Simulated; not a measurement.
# How far is this Ba₃Mg₂ from the hull?

The calculation used an electronic-structure code, DFT PBE, scalar-relativistic, plane waves, PAW. All cells share a 420 eV cutoff and Γ-centred k meshes spaced about 0.3 Å⁻¹ or finer (0.25 for metals, 2π included). No spin polarisation.

Formation energies are uncorrected and refer to the elements' standard structures at the same level.

Temperature and zero-point effects are left out.

The competitors are the elements and 4 reference phases of this chemical system (from databases or known types: Ba2Mg17, Ba6Mg23, BaMg, BaMg2), relaxed at the same level; other known phases may be missing.

The candidate was reached from: Ga3Ni2 type (P-3m1).

```
Ba Mg
1.0
     6.13102    0.00000    0.00000
    -3.06551    5.30962    0.00000
     0.00000    0.00000    7.55677
Ba Mg
3 2
Direct
  0.00000 0.00000 0.00000
  0.33333 0.66667 0.66060
  0.66667 0.33333 0.33940
  0.33333 0.66667 0.14010
  0.66667 0.33333 0.85990
```

The lowest competing mixture at this composition:

```csv
phase,space group,source,share of atoms,ΔE_f (eV/atom)
Ba,-,element,0.4000,-0.0014
BaMg2,P6_3/mmc (No. 194),COD,0.6000,-0.096
```

The lowest database cell of Ba (-0.0014) lies slightly below the reference, hence the non-zero entry.

**Question.** What are the hull's energy here, the candidate's formation energy and its margin?

**Answer.** The hull lies at -0.058 eV/atom, the weighted sum of the last column. The candidate has 0.029 eV/atom, which is 87 meV/atom above it. The candidate matches no cell in the subsets of the Crystallography Open Database and the Materials Project at hand. It is metastable at best. Phonons aren't part of this comparison.
